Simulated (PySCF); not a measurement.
A molecule has these computed properties:

```
Property                                                                                                  Result
----------------------------------------------------------------------------------------------------  ----------
orbital gap (PBE/def2-TZVPD, PySCF; gas phase, geometry B3LYP-D3(BJ)/def2-TZVP)                          1.53 eV
mean static polarisability (CAM-B3LYP/def2-TZVPD, PySCF; gas phase, geometry B3LYP-D3(BJ)/def2-TZVP)  21.7 bohr³
highest occupied level (PBE/def2-TZVPD, PySCF; gas phase, geometry B3LYP-D3(BJ)/def2-TZVP)             -13.54 eV
orbital gap (CAM-B3LYP/def2-TZVPD, PySCF; gas phase, geometry B3LYP-D3(BJ)/def2-TZVP)                    6.35 eV
mean static polarisability (PBE/def2-TZVPD, PySCF; gas phase, geometry B3LYP-D3(BJ)/def2-TZVP)        23.2 bohr³
highest occupied level (B3LYP/def2-TZVPD, PySCF; gas phase, geometry B3LYP-D3(BJ)/def2-TZVP)           -14.86 eV
mean static polarisability (r2SCAN/def2-TZVPD, PySCF; gas phase, geometry B3LYP-D3(BJ)/def2-TZVP)     22.9 bohr³
orbital gap (B3LYP/def2-TZVPD, PySCF; gas phase, geometry B3LYP-D3(BJ)/def2-TZVP)                        3.40 eV
highest occupied level (PBE0/def2-TZVPD, PySCF; gas phase, geometry B3LYP-D3(BJ)/def2-TZVP)            -14.95 eV
```

Task: Which substance is it?
A) SZn (SMILES [S]=[Zn])
B) C2H6Zn (SMILES [CH3][Zn][CH3])
C) HOZn (SMILES [OH][Zn], multiplicity 2)
D) HOZn+ (SMILES [OH][Zn+])

Result: D, HOZn+ (SMILES [OH][Zn+]). The others differ: SZn (SMILES [S]=[Zn]) has orbital gap 0.54 eV (PBE/def2-TZVPD, PySCF; gas phase, geometry PBE0-D3(BJ)/def2-TZVP) and mean static polarisability 59.3 bohr³ (CAM-B3LYP/def2-TZVPD, PySCF; gas phase, geometry PBE0-D3(BJ)/def2-TZVP); C2H6Zn (SMILES [CH3][Zn][CH3]) has orbital gap 5.38 eV (PBE/def2-TZVPD, PySCF; gas phase, geometry B3LYP-D3(BJ)/def2-SVP) and mean static polarisability 53.3 bohr³ (CAM-B3LYP/def2-TZVPD, PySCF; gas phase, geometry B3LYP-D3(BJ)/def2-SVP); HOZn (SMILES [OH][Zn], multiplicity 2) has mean static polarisability 40.0 bohr³ (CAM-B3LYP/def2-TZVPD, PySCF; gas phase, geometry PBE0-D3(BJ)/def2-TZVP) and mean static polarisability 41.1 bohr³ (r2SCAN/def2-TZVPD, PySCF).
